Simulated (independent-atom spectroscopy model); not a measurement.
Data sheet for GdInCu₄ from an independent-atom model

Density 9.343 g/cm³ (from a DFT-relaxed cell); formula mass 526 g/mol; mass fractions Gd 29.9 %, In 21.8 %, Cu 48.3 %.

**Electron mean free paths.** Computed with TPP-2M (inelastic) and free-atom Dirac partial waves (elastic, transport); the effective attenuation length for overlayers is L = λ(1 − 0.738 ω) with albedo ω = λ/(λ + λ_tr). The TPP-2M gap parameter is set to 0, which shortens the paths if the solid is an insulator. Both formulas are extrapolated above 2 keV.

TPP-2M valence count per formula unit: 56; free-electron plasmon energy 28.7 eV.

```
energy (eV)  inelastic λ (nm)  elastic (nm)  transport (nm)  albedo  attenuation length (nm)
        163             0.505         0.363           0.957   0.345                    0.376
        200             0.553         0.384           0.996   0.357                    0.407
        500             0.949         0.580            1.78   0.347                    0.705
        700              1.20         0.685            2.48   0.325                    0.910
        875              1.41         0.767            3.19   0.306                     1.09
       1000              1.55         0.820            3.70   0.295                     1.21
       1400              2.00         0.976            5.59   0.263                     1.61
       3000              3.64          1.48            15.5   0.191                     3.13
```

**Photoelectron survey.** Simulated without chemical shifts from Dirac-Slater cross sections, dipole angular factors and TPP-2M paths; analyser transmission is flat. The TPP-2M gap parameter is set to 0, which shortens the paths if the solid is an insulator. Listed are full shells bound by more than 14 eV, with kinetic energy above 150 eV and area above 1 % of the strongest (a doublet is listed only if both partners pass the cuts on binding and kinetic energy, and then whole if its stronger partner passes 1 %); Auger lines and the 2s levels of N, O and F are left out, and shallow levels are bands in real solids.

Conditions: photon energy 1486.7 eV, 45° between source and analyser.

| binding energy (eV) | assignment | relative intensity |
| --- | --- | --- |
| 16.9 | In 4d5/2 | 4.2 |
| 17.7 | In 4d3/2 | 2.9 |
| 20.0 | Gd 5p | 2.5 |
| 73.5 | In 4p | 7.0 |
| 75.1 | Cu 3p3/2 | 19.1 |
| 77.3 | Cu 3p1/2 | 10.0 |
| 122.5 | Cu 3s | 10.2 |
| 122.9 | In 4s | 2.0 |
| 142.6 | Gd 4d | 30.0 |
| 271.0 | Gd 4p3/2 | 9.9 |
| 286.0 | Gd 4p1/2 | 4.4 |
| 378.6 | Gd 4s | 3.4 |
| 443.9 | In 3d5/2 | 32.0 |
| 451.4 | In 3d3/2 | 22.0 |
| 665.3 | In 3p3/2 | 17.6 |
| 703.2 | In 3p1/2 | 8.4 |
| 827.2 | In 3s | 5.1 |
| 932.7 | Cu 2p3/2 | 100.0 |
| 952.3 | Cu 2p1/2 | 50.5 |
| 1096.7 | Cu 2s | 24.5 |
| 1189.6 | Gd 3d5/2 | 51.1 |
| 1221.9 | Gd 3d3/2 | 33.6 |

**X-ray fluorescence.** Calculated with the Sherman equation for a thick sample under monochromatic light: primary fluorescence only, ideal detector. Only a fixed set of main lines is modelled (Kα, Kβ; from Sc Lℓ, Lη, Lα, Lβ1-4,6,15, Lγ1-3; from Gd Mα and Mβ, which are rough), and Siegbahn partners within 80 eV are merged at their weighted mean. Lines under 1 keV or 0.3 % are left out.

Conditions: 30 keV photons, incidence 30°, take-off 60° from the surface.

| energy (keV) | assignment | relative intensity | depth (μm) |
| --- | --- | --- | --- |
| 3.286 | In Lα1,2 | 0.61 | 1.3 |
| 3.487 | In Lβ1 | 0.34 | 1.5 |
| 6.054 | Gd Lα1,2 | 1.3 | 3.5 |
| 6.687 | Gd Lβ4 | 0.32 | 4.4 |
| 6.713 | Gd Lβ1 | 1.0 | 4.5 |
| 6.832 | Gd Lβ3 | 0.48 | 4.7 |
| 7.102 | Gd Lβ2,15 | 0.30 | 5.1 |
| 8.041 | Cu Kα1,2 | 12.5 | 4.1 |
| 8.905 | Cu Kβ1,3 | 1.9 | 4.7 |
| 24.002 | In Kα2 | 52.8 | 18 |
| 24.210 | In Kα1 | 100.0 | 18 |
| 27.263 | In Kβ1,3 | 31.2 | 20 |
| 27.862 | In Kβ2 | 5.8 | 20 |

The depth is the 1/e sampling depth of each line in this geometry.

**Photon attenuation.** Mixture-rule values, computed from tabulated elemental coefficients (Elam et al. 2002): photoabsorption, coherent and incoherent scattering.

| hν (keV) | μ/ρ (cm²/g) | half-value layer (mm) | photo (%) | coherent (%) | incoherent (%) |
| --- | --- | --- | --- | --- | --- |
| 1.67 | 3515 | 0.000211 | 99.8 | 0.2 | 0.0 |
| 5 | 378.4 | 0.00196 | 98.9 | 1.1 | 0.0 |
| 15 | 73.36 | 0.0101 | 97.9 | 2.0 | 0.1 |
| 33.1 | 14.11 | 0.0526 | 95.5 | 3.7 | 0.8 |
| 40 | 8.501 | 0.0873 | 94.1 | 4.6 | 1.4 |
| 59.54 | 5.773 | 0.129 | 94.4 | 3.6 | 2.1 |
| 80 | 2.668 | 0.278 | 90.8 | 4.7 | 4.5 |
| 113 | 1.105 | 0.672 | 83.4 | 6.2 | 10.4 |
| 150 | 0.5640 | 1.32 | 73.3 | 7.3 | 19.4 |
| 200 | 0.3098 | 2.39 | 59.1 | 7.8 | 33.0 |
